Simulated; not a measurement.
A starting guess for V3Ge:

```
CELL_PARAMETERS angstrom
      0.00000     3.10162     3.10162
      3.10162     0.00000     3.10162
      3.10162     3.10162     0.00000
ATOMIC_POSITIONS crystal
  Ge 0.00000 0.00000 0.00000
  V  0.50000 0.50000 0.50000
  V  0.25000 0.25000 0.25000
  V  0.75000 0.75000 0.75000
```
Starting moments (μB, in the order of the atoms Ge V V V): 0.0 2.0 2.0 2.0.

Question: What pressure does plane-wave PAW PBE find here?

Answer: -13.7 GPa.

Question: Cell and atoms are relaxed under the start's symmetry. What changes?

Answer: The volume shrinks by 9.0 % and the energy changes by -63 meV/atom; space group Fm-3m. Structure at the end of this first relaxation, on a coarse k-mesh:
```
CELL_PARAMETERS angstrom
      0.00000     3.00514     3.00514
      3.00514     0.00000     3.00514
      3.00514     3.00514     0.00000
ATOMIC_POSITIONS crystal
  Ge 0.00000 0.00000 0.00000
  V  0.50000 0.50000 0.50000
  V  0.25000 0.25000 0.25000
  V  0.75000 0.75000 0.75000
```

The cell is a constructed one: a structure type filled with these elements; neither database checked (COD, Materials Project) lists it. COD files the formula under space group No. 223, so this cell is another polymorph or a model. Whether it is the stable phase at ambient conditions was not checked. The PBE relaxation kept the symmetry of its start, as lowered by the spin order; whether a distortion lowers the energy is not shown. The runs shown start from the moments given; the last run of the workflow is ferrimagnetic, chosen from 4 collinear starts compared on coarse meshes (ties went to the first, and starts can fall back to one state), not a proven ground state.

Potentials: the earlier of the program's two PAW sets.
